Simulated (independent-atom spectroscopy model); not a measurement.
Electron backscattering and penetration of VPO₄

Material: VPO₄, density 3.792 g/cm³ (from a cell in the Crystallography Open Database). Monte Carlo simulation with 6000 electron tracks, free-atom Dirac elastic cross sections and the Joy-Luo stopping power; no straggling, secondaries or channelling.

Beam tilt 60° from the normal.

| beam (keV) | backscatter coefficient | mean exit energy / beam energy | depth holding 99 % of tracks (nm) | median deposition depth (nm) | radius holding 90 % of exits (nm) |
| --- | --- | --- | --- | --- | --- |
| 5 | 0.38 | 0.70 | 200 | 51 | 140 |
| 7 | 0.38 | 0.70 | 340 | 90 | 260 |
| 10 | 0.38 | 0.71 | 620 | 170 | 460 |

Run: 0.67 s of CPU time on 1 thread of Intel(R) Xeon(R) Processor @ 2.60GHz (shared host), peak memory 0.87 GiB.
